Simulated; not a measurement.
InHO$_{2}$ in space group Pnnm (No. 58; In on 2a, H on 2c, O on 4g), plane-wave PAW PBEsol. The conduction-band minimum lies at Γ, with 1 equivalent valley. Second derivatives d²E/dk² of the lowest band at one valley (eV·Å²), along Cartesian directions:

| direction | d²E/dk² |
|---|---|
| [100] | 34.44 |
| [010] | 33.50 |
| [001] | 31.52 |
| [110] | 33.97 |
| [101] | 32.98 |
| [011] | 32.51 |

**Question.** Find the principal effective masses, the density-of-states mass and the conductivity mass.

**Answer.** Off-diagonal terms follow from H_xy = H[110] − (H_xx + H_yy)/2, and m*/mₑ = 7.620 eV·Å² over each eigenvalue: 0.22, 0.23, 0.24. One valley's DOS mass (m₁m₂m₃)^(1/3) = 0.23, conductivity mass 3/(Σ 1/mᵢ) = 0.23 mₑ.

**Question.** What effective density of states Nc follows at 300 K for parabolic valleys?

**Answer.** Nc = 2.509e19 × 1 × (0.23)^(3/2) ≈ 2.8e18 cm⁻³.

The workflow started from a Materials Project entry (that database holds measured and hypothetical structures alike); the Crystallography Open Database copy checked does not list it. COD files the formula under space group No. 31, so this cell is another polymorph or a model. Its standing as an ambient phase is unchecked. The PBEsol relaxation kept the symmetry of its start; its stability against distortions is not shown here. Scalar-relativistic: spin–orbit coupling is off unless named, which matters more the heavier the elements.

Potentials: the later of the program's two PAW sets.

Edges and masses are those of Kohn–Sham bands, whose gap is no quasiparticle gap.
